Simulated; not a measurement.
Input file for the program:

Input:
```yaml
crystal:
  lattice:
    - [4.9894733134, 0.0, 0.0]
    - [-2.4947366567, 4.364657213, 0.0]
    - [0.0, 0.0, 26.0]
  periodic: [true, true, false]
  atoms:
    - { symbol: B, position: [0.0, 0.3315438758, 0.5] }
    - { symbol: B, position: [0.0, 0.6684561242, 0.5] }
    - { symbol: B, position: [0.3315438758, 0.0, 0.5] }
    - { symbol: B, position: [0.3315438758, 0.3315438758, 0.5] }
    - { symbol: B, position: [0.3333333333, 0.6666666667, 0.5] }
    - { symbol: B, position: [0.6684561242, 0.0, 0.5] }
    - { symbol: B, position: [0.6666666667, 0.3333333333, 0.5] }
    - { symbol: B, position: [0.6684561242, 0.6684561242, 0.5] }
kpoints:
  mp_grid: { grid: [18, 18, 1] }
hamiltonian:
  xc: r2scan
  dispersion: d4
  pseudopotentials: { kind: paw }
scf:
  occupations: { method: gaussian, width: 0.05 }
relax:
  f_tol: 0.005
  max_steps: 150
output:
  eigenvalues: true
  stress: true
  write_potential: true
  volumetric_format: []
```

Output (shortened):

```
WARN output.stress: scf.convergence.dr2_threshold = 2.5e-8 eV (the default of a walk held to its f_tol) is looser than the 8e-10 eV advised for a printed …
Relaxation: its limit of steps is 150 (relax.max_steps)
Pseudopotentials: kind: paw
Pseudopotential: B, paw, valence charge 3
Functional definition: r2SCAN
Crystal: 8 atoms, lattice volume = 566.211 Å³
Basis set: ecut = 500 eV, 14293 PW (Γ), exchange–correlation on 160×160×768 points (64 copies of the dense FFT grid, shifted against one another)
Bands: 20, of which v1, the nominal top of the filled ones, is band 12 counted from 1 (11 counted from 0)
Symmetry: 8 space group operations
Space group: Cmmm (ITA 65), of the structure as read, at distance tolerance 8.3e-5 Å
k-points: 91 of 324
PAW frozen core: B, regenerated for the run's functional
Initial wavefunctions: pseudopotential atomic-orbital guess
Eigensolver: davidson
Functional: x = r2scan, c = r2scan; τ floored in thin density (d = 2e-4 eV/Å³)
all-band conjugate gradients solve this SCF's bands
SCF 1 converged in 6 iterations: F = -1249.267999 eV  dr2 = 1.73e-7
relax step   1: F+E_penalty+E_count = -1249.26799937 eV  Δ(F+E_penalty+E_count) = +0.000e0 eV  max|allowed force component| = 1.247e-1 eV/Å  Δτ_max = 0.0000 Å  (6 SCF iters, dr2 threshold 6.25e-7 eV, accepted)
density extrapolation: transplant  |δρ|_rms = 2.349e-2 e/Å³  SAD shift = 1.105e-4 e/Å³
Crystal: 8 atoms, lattice volume = 566.211 Å³
Initial density: handed on by an earlier stage of this run
Initial wavefunctions: those handed on with the density
SCF 2 converged in 3 iterations: F = -1249.268580 eV  dr2 = 1.30e-7
relax step   2: F+E_penalty+E_count = -1249.26857951 eV  Δ(F+E_penalty+E_count) = -5.801e-4 eV  max|allowed force component| = 8.049e-2 eV/Å  Δτ_max = 0.0017 Å  (3 SCF iters, dr2 threshold 9.72e-7 eV, accepted)
density extrapolation: transplant  |δρ|_rms = 2.348e-2 e/Å³  SAD shift = 2.197e-4 e/Å³
Crystal: 8 atoms, lattice volume = 566.211 Å³
SCF 3 converged in 4 iterations: F = -1249.268990 eV  dr2 = 3.08e-8
relax step   3: F+E_penalty+E_count = -1249.26898962 eV  Δ(F+E_penalty+E_count) = -4.101e-4 eV  max|allowed force component| = 8.386e-3 eV/Å  Δτ_max = 0.0030 Å  (4 SCF iters, dr2 threshold 4.05e-7 eV, accepted)
density extrapolation: transplant  |δρ|_rms = 2.347e-2 e/Å³  SAD shift = 3.227e-5 e/Å³
Crystal: 8 atoms, lattice volume = 566.211 Å³
SCF 4 converged in 3 iterations: F = -1249.268995 eV  dr2 = 6.34e-9
relax step   4: F+E_penalty+E_count = -1249.26899455 eV  Δ(F+E_penalty+E_count) = -4.926e-6 eV  max|allowed force component| = 1.852e-3 eV/Å  Δτ_max = 0.0003 Å  (3 SCF iters, accepted)
Crystal: 8 atoms, lattice volume = 566.211 Å³
SCF 5 converged in 2 iterations: F = -1249.268995 eV  dr2 = 8.68e-10
WARN: The input density's exchange-correlation potential varies sharply where the density is thin …
SCF converged after 2 iterations
Stability not checked: this state was not tested for a lower state beside it, because too few of the mixer's solves of this state at the end of the SCF gave a …
Free energy (F): -1249.268995 eV
Harris-Foulkes:  -1249.268995 eV  (|F-HF|=1.97e-9)
Internal energy: -1249.267499 eV  (E = F + TS)
E sigma→0 (E₀):  -1249.268247 eV
Entropy (-TS):   -0.001496 eV (-0.187 meV/atom)
Fermi energy:    -4.112751 eV
--- Per-component energies (eV) ---
  E_band       = -296.456941
  E_kinetic    = 399.281593
  E_local      = -14398.113675  (includes V_loc(G=0)·N_el)
  E_nonlocal   = 88.827349
  E_hartree    = 6974.420011
  E_xc         = -249.530699
  E_vxc        = -329.242257  (∫ρ·V_xc dr)
  E_paw        = -641.094185  (= ΣΔE_a)
  E_vpaw       = -22.866543  (= ΣTr[D̂ρ^β])
  E_aug_tail   = -0.000014  (compensation charges beyond the density's cutoff)
  E_vtau       = 16.816476  (kinetic-family band-sum trace: ∫τ·v_τ [+ j·A + Jᵃ·Aᵃ] dr)
  E_ewald      = 6577.358682
  E_disp       = -0.269025  (pairwise vdW)
  E_core_change = -0.147536  (= ΣΔE_core)
  E_smearing   = -0.001496  (= −TS)
  E_closure    = 0.000000  (closes the sum)
  Σ components = -1249.268995   (vs F -1249.268995, Δ=0.00e0)
--- Forces (eV/Å), atoms counted from 1 ---
  atom   1  B     -0.00074984    -0.00091552     0.00000000
  atom   2  B      0.00074984     0.00091552     0.00000000
  atom   3  B      0.00104783     0.00000000     0.00000000
  atom   4  B      0.00074984    -0.00091552     0.00000000
  atom   5  B      0.00000000     0.00187345     0.00000000
  atom   6  B     -0.00104783     0.00000000     0.00000000
  atom   7  B      0.00000000    -0.00187345     0.00000000
  atom   8  B     -0.00074984     0.00091552     0.00000000
  max |Σ_I F_I| component: 1.39e-17 eV/Å
--- 2D stress c σ (N/m, compression-positive) ---
        2.416538       0.000000       0.000000
        0.000000       0.426960       0.000000
        0.000000       0.000000       0.000000
  P = ½ c Tr σ = 1.4217 N/m
  The stress holds the Pulay correction. Without it, at fixed plane waves: P = 1.4195 N/m
  The stress includes an estimate of the error left by incomplete SCF convergence (largest component 0.0000 N/m …
--- Band table (eV; the first three rows and the last of 91) ---
  k-point 0: bands = ["-21.0312", "-16.5134", "-16.4434", "-16.4028", "-14.1551", "-14.0950", "-11.9002", "-11.1734", "-5.9020", "-5.8147", "-4.1689", "-3.6285", "-3.5623", "-3.4546", "-3.3354", "-3.0952", "-3.0181", "-0.8643 (-0.8645°)", "-0.1083", "0.4465"]
  k-point 1: bands = ["-21.0161", "-16.8676", "-16.4190", "-16.1006", "-14.1791", "-14.0542", "-11.8282", "-11.1505", "-6.0907", "-5.9904", "-4.6021", "-3.7742", "-3.4735", "-3.2650", "-3.1316", "-2.8358", "-2.7607", "-0.8407 (-0.8408°)", "-0.0754", "0.4707"]
  k-point 2: bands = ["-20.9709", "-17.2547", "-16.4635", "-15.7582", "-14.2230", "-13.9366", "-11.6343", "-11.0817", "-6.5366", "-6.3998", "-5.2465", "-4.0957", "-3.5017", "-2.8118", "-2.6409", "-2.3028", "-2.2108", "-0.7698 (-0.7699°)", "0.0174", "0.5435"]
  k-point 90: bands = ["-20.1641", "-19.1372", "-17.3149", "-14.3942", "-13.7366", "-12.2665", "-11.4028", "-9.8191", "-8.5493", "-8.3016", "-8.2230", "-6.5027", "-2.1624", "-0.8474", "-0.8415", "0.4652 (0.4652°)", "0.5872 (0.5871°)", "1.0502 (1.0502°)", "1.4952", "1.9489"]
  ° read free of the cell's end (the report's vacuum.weakly_bound_levels)
  band table: 20 of 20 bands, residual norms ≤ 1.0e-3 eV
--- Relaxed structure (4 steps of the walk, 4 accepted, 0 SCFs on fresh bases) ---
  F+E_penalty+E_count = -1249.26899455 eV   max|allowed force component| = 1.852e-3 eV/Å
  cell:  # Å, volume = 566.2109 Å³
    - [4.9894733134, 0.0, 0.0]
    - [-2.4947366567, 4.364657213, 0.0]
    - [0.0, 0.0, 26.0]
  atoms:
    - { symbol: B, position: [0.00026571360479141215, 0.3316567349670376, 0.5] }
    - { symbol: B, position: [-0.0002657136047914399, 0.6683432650329624, 0.5] }
    - { symbol: B, position: [0.3305603548407875, 0.0, 0.5] }
    - { symbol: B, position: [0.3313910213622462, 0.3316567349670376, 0.5] }
    - { symbol: B, position: [0.3337932508316133, 0.6675865016632266, 0.5] }
    - { symbol: B, position: [0.6694396451592124, 0.0, 0.5] }
    - { symbol: B, position: [0.6662067491683866, 0.33241349833677325, 0.5] }
    - { symbol: B, position: [0.6686089786377538, 0.6683432650329624, 0.5] }
```

Cost: around 7 core-minutes (rough) on shared cores.

This run is a variant of the relaxed cell: strain -1 % along x, +0 % along y, atoms relaxed.

The layer was typed in or built on a layer type; whether it exists free-standing was not checked. It is the α boron sheet, held flat by the symmetry kept. Unstrained, the flat sheet has an imaginary phonon mode at Γ (69i cm⁻¹) at this level, so it is a saddle point, not a minimum. The strained cell keeps its size and symmetry.

Potentials: the later of the program's two PAW sets.

The program is a plane-wave DFT code.
